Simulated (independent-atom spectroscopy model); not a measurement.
**Electron backscattering and penetration of Al₂CoO₄**

Material: Al₂CoO₄, density 4.453 g/cm³ (from a DFT-relaxed cell). Monte Carlo simulation with 6000 electron tracks, free-atom Dirac elastic cross sections and the Joy-Luo stopping power; no straggling, secondaries or channelling.

Input settings:

```yaml
task: "sem"
elements: ["Al", "Co", "O"]
counts: [2, 1, 4]
density: 4.453   # g/cm^3
beam_energy: [7, 10, 50]   # keV
tilt: 70   # deg
```

Beam tilt 70° from the normal.

```tsv
beam (keV)	backscatter coefficient	mean exit energy / beam energy	depth holding 99 % of tracks (nm)	median deposition depth (nm)	radius holding 90 % of exits (nm)
7	0.48	0.76	290	70	200
10	0.48	0.76	500	130	380
50	0.50	0.78	8400	2100	5800
```

Run: 1.0 s of CPU time on 1 thread of Intel(R) Xeon(R) Processor @ 2.60GHz (shared host), peak memory 0.87 GiB.
